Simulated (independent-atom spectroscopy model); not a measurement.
# X-ray reflectivity of Ru / SiC

Model calculation of the specular X-ray reflectivity by Parratt recursion with Névot-Croce roughness and Henke factors; no beam divergence or background; θ is the grazing angle of incidence, not 2θ. Photon energy 8047.8 eV; layers from the top.

```
layer  density (g/cm³)  thickness (nm)  roughness of its top (nm)
   Ru            11.48            2.93                       0.18
  SiC             3.21       substrate                       0.95
```

(θ (°), log₁₀ R): (0.100, -0.02), (0.150, -0.03), (0.200, -0.04), (0.250, -0.07), (0.300, -0.35), (0.350, -0.52), (0.400, -0.67), (0.450, -0.81), (0.500, -0.94), (0.550, -1.07), (0.600, -1.20), (0.650, -1.33), (0.700, -1.46), (0.750, -1.59), (0.800, -1.72), (0.850, -1.85), (0.900, -1.99), (0.950, -2.13), (1.000, -2.26), (1.050, -2.40), (1.100, -2.54), (1.150, -2.67), (1.200, -2.80), (1.250, -2.92), (1.300, -3.03), (1.350, -3.14), (1.400, -3.22), (1.450, -3.30), (1.500, -3.37), (1.550, -3.42), (1.600, -3.48), (1.650, -3.52), (1.700, -3.57), (1.750, -3.61), (1.800, -3.66), (1.850, -3.70), (1.900, -3.75), (1.950, -3.79), (2.000, -3.84), (2.050, -3.89), (2.100, -3.94), (2.150, -3.98), (2.200, -4.03), (2.250, -4.08), (2.300, -4.12), (2.350, -4.17), (2.400, -4.22), (2.450, -4.26), (2.500, -4.30), (2.550, -4.35)

The reflectivity stays below one half from 0.3° on. Away from its ends the grid shows no minima deeper than 0.02 in log₁₀ R, and log₁₀ R is -4.3 at 2.55°.
